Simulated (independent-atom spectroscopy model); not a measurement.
**X-ray reflectivity of LiNbO₃ / In₂O₃ / Cr / SrTiO₃**

Simulated: specular X-ray reflectivity by Parratt recursion with Névot-Croce roughness and Henke factors; no beam divergence or background; θ is the grazing angle of incidence, not 2θ. Photon energy 10000 eV; layers from the top.

| layer | density (g/cm³) | thickness (nm) | roughness of its top (nm) |
| --- | --- | --- | --- |
| LiNbO₃ | 4.49 | 5.15 | 0.65 |
| In₂O₃ | 6.27 | 6.38 | 0.82 |
| Cr | 6.59 | 2.29 | 0.27 |
| SrTiO₃ | 5.12 | substrate | 0.76 |

(θ (°), log₁₀ R): (0.100, -0.01), (0.150, -0.02), (0.200, -0.04), (0.250, -0.12), (0.300, -0.76), (0.350, -2.02), (0.400, -2.52), (0.450, -2.24), (0.500, -2.63), (0.550, -3.40), (0.600, -2.94), (0.650, -2.70), (0.700, -2.77), (0.750, -3.11), (0.800, -3.75), (0.850, -4.07), (0.900, -3.77), (0.950, -3.77), (1.000, -4.06), (1.050, -4.76), (1.100, -5.49), (1.150, -4.74), (1.200, -4.57), (1.250, -4.67), (1.300, -4.95), (1.350, -5.31), (1.400, -5.52), (1.450, -5.51), (1.500, -5.49), (1.550, -5.54), (1.600, -5.69), (1.650, -6.02), (1.700, -6.75), (1.750, -7.27), (1.800, -6.43), (1.850, -6.21), (1.900, -6.27), (1.950, -6.60), (2.000, -7.38), (2.050, -7.61)

The reflectivity stays below one half from 0.3° on. Away from its ends the grid shows 6 minima deeper than 0.02 in log₁₀ R, and log₁₀ R is -7.6 at 2.05°.
